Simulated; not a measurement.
A starting guess for TiRh3:

```xyz
4
Lattice="-1.8568 1.8568 4.1360 1.8568 -1.8568 4.1360 1.8568 1.8568 -4.1360" Properties=species:S:1:pos:R:3 pbc="T T T"
Rh     0.0000     0.0000     4.1360
Rh     0.0000     1.8568     2.0680
Rh     1.8568     0.0000     2.0680
Ti     0.0000     0.0000     0.0000
```

### Question
What pressure does PBEsol in a plane-wave PAW code find here?

### Answer
-6.1 GPa.

### Question
Cell and atoms are relaxed under the start's symmetry. What changes?

### Answer
The volume shrinks by 3.2 % and the energy changes by -87 meV/atom; space group I4/mmm. Structure at the end of this first relaxation, on a 12×12×12 k-mesh:
```xyz
4
Lattice="-1.9128 1.9128 3.7747 1.9128 -1.9128 3.7747 1.9128 1.9128 -3.7747" Properties=species:S:1:pos:R:3 pbc="T T T"
Rh     0.0000     0.0000     3.7747
Rh     0.0000     1.9128     1.8873
Rh     1.9128     0.0000     1.8873
Ti     0.0000     0.0000     0.0000
```

A made-up cell: these elements were put on the sites of a structure type; neither database checked (COD, Materials Project) lists it. COD files the formula under space group No. 221. Whether it is the stable phase at ambient conditions was not checked. Symmetry was held in the PBEsol relaxation; whether a distortion lowers the energy is not shown. No spin polarisation was allowed.

Potentials: the earlier of the program's two PAW sets. The files were generated under PBE; for other functionals the program regenerates the frozen cores, and for LDA and PBEsol the local potential too.
